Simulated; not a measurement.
LiF:
```
LiF
1.0
    3.29582     0.00000     0.00000
   -1.64791     2.85427     0.00000
    0.00000     0.00000     4.01413
Li F
2 2
Cartesian
  0.00000   1.90284   3.01059
  1.64791   0.95142   1.00353
  1.64791   0.95142   3.01059
  0.00000   1.90284   1.00353
```

This is the PBEsol-relaxed structure.

Problem. All from the unnamed program at the PBEsol level (PAW), unless another level is named. Estimate the electron effective mass.

Solution. 0.82, 0.91, 0.91 mₑ (principal values).

Problem. And the HSE06 gap on the PBEsol cell?

Solution. 9.91 eV.

Problem. Predict the valence-band maximum.

Solution. at Γ.

Space group P6_3/mmc. The start of the workflow was typed in or built on a structure type; neither database checked (COD, Materials Project) lists it. It is not the phase usual at ambient conditions (space group No. 225). The cell was relaxed with PBEsol under the symmetry of its start; its stability against distortions is not shown here.

Potentials: the earlier of the program's two PAW sets. The files were generated under PBE; for other functionals the program regenerates the frozen cores, and for LDA and PBEsol the local potential too.
